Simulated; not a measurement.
A structure of BaTiO3 relaxed with PBEsol (plane waves to 420 eV, PAW, scalar-relativistic); single points at other levels follow on the same geometry (PAW; HSE06 at 420 eV on a 6×6×6 k-mesh; no spin-orbit coupling). Space group R3m (No. 160).

```
CELL_PARAMETERS angstrom
      2.81759     1.62674     2.30860
     -2.81759     1.62674     2.30860
      0.00000    -3.25348     2.30860
ATOMIC_POSITIONS crystal
  Ba 0.01774 0.01774 0.01774
  Ti 0.50673 0.50673 0.50673
  O  0.03601 0.52975 0.52975
  O  0.52975 0.52975 0.03601
  O  0.52975 0.03601 0.52975
```

```json
[
 {"level": "PBEsol", "gap (eV)": "2.32", "kind": "indirect", "conduction minimum": "Γ"},
 {"level": "HSE06", "gap (eV)": "?", "kind": "–", "conduction minimum": "?"}
]
```

**Question.** Complete the blanks.

**Answer.** 
- HSE06, gap (eV): 3.81
- HSE06, conduction minimum: Γ

HSE06 gaps come from a coarse mesh plus a few chosen points, so they may be too large. No spin polarisation in the result.

It was reached from a disturbed copy of a Pm-3m (No. 221) cell (cubic perovskite type), against which it lies -0.004 eV/atom.

The first start was generated by placing the elements on the sites of a structure type. A measured structure of BaTiO3 has the same space group, R3m (No. 160); the sites were not compared with it. Another known form has space group No. 99.
